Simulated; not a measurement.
hypothetical Zn2BiN3 (space group Cmc2_1)

```yaml
crystal:
  lattice:
    - [5.15667, -2.95428, 0.00000]
    - [5.15667, 2.95428, 0.00000]
    - [0.00000, 0.00000, 5.58775]
  atoms:
    - { symbol: Zn, position: [0.66077, 0.99161, 0.70458] }
    - { symbol: Zn, position: [0.33923, 0.00839, 0.20458] }
    - { symbol: Zn, position: [0.00839, 0.33923, 0.70458] }
    - { symbol: Zn, position: [0.99161, 0.66077, 0.20458] }
    - { symbol: Bi, position: [0.68629, 0.31371, 0.19525] }
    - { symbol: Bi, position: [0.31371, 0.68629, 0.69525] }
    - { symbol: N, position: [0.66947, 0.98412, 0.07230] }
    - { symbol: N, position: [0.33053, 0.01588, 0.57230] }
    - { symbol: N, position: [0.01588, 0.33053, 0.07230] }
    - { symbol: N, position: [0.98412, 0.66947, 0.57230] }
    - { symbol: N, position: [0.67463, 0.32537, 0.59071] }
    - { symbol: N, position: [0.32537, 0.67463, 0.09071] }
```

The slice is a (100) plane (indices of the conventional cell) through the point (0.669, 0.984, 0.072) (fractional), spanned by u = [001] and v = [1 -1 0] in vectors of this cell: u (5.59 Å) and v (5.91 Å, at 90° to u). It covers one period; positions are fractions (u, v).

The numbers are results of PBE (plane waves to 420 eV, PAW, scalar-relativistic), not measurements. k mesh 5×5×5. Near the nuclei the fields are pseudised (PAW); where an atom keeps semicore shells as valence, they peak there. At this level Zn2BiN3 has a gap of only about 0.03 eV. Spin-orbit coupling is left out, though Bi is heavy. Zn2BiN3 was placed on the given prototype; in this space group it isn't among the measured cells at hand, so it is a hypothetical phase, unless it forms under other conditions. Zn2BiN3 was relaxed with its symmetry unable to fall.

### Question
What is the valence density on the shortest Zn–N line in this plane (2.05 Å), at its minimum between the atoms?

### Answer
0.56 e/Å³.

### Question
What is the ELF at the density minimum of the shortest Zn–N line in this plane (2.05 Å)?

### Answer
0.26.

### Question
Predict the map of the electron localisation function (ELF) on the slice.

### Answer
```
|xx8985200001210xxxx012799x|
|7898742000011210xx01126998|
|99876310000111110011125899|
|88764210000111111222124678|
|65542110000011111221112456|
|33221100000001111111111223|
|11111000000000001110000011|
|00000000000000000000000000|
|00000000000000000000000000|
|00000000000000000000000000|
|00000000000000000000000000|
|00000000000011111100000000|
|01111111111223222110000000|
|11111111123555543211000001|
|11122221246788775421000001|
|11111121258999987531000011|
|21000011269988898742000011|
|10xxxx012799xxx89752000012|
|10xxxx012798xxx79852000012|
|10xxx0012798xxx89852000012|
|1100001127998x899752000111|
|11101111258999998631000122|
|42211111246899864211112345|
|87532111124554322111113678|
|99975310011222111111125899|
|89997420001111100001126998|
|xx89852000012100xx0012799x|
|xx7985200001210xxxx012798x|
```
Scale: ten equal steps from 0.01 (start of '0') to 0.87 (end of '9'), in the order '0123456789'. Values: electron localisation function (ELF). The map has 26 points along u (one character each, u = 0 at the left) and 28 along v (v = 0 in the bottom row). Points within 0.4 Å of a nucleus are blanked (x), as the pseudised field means little there.
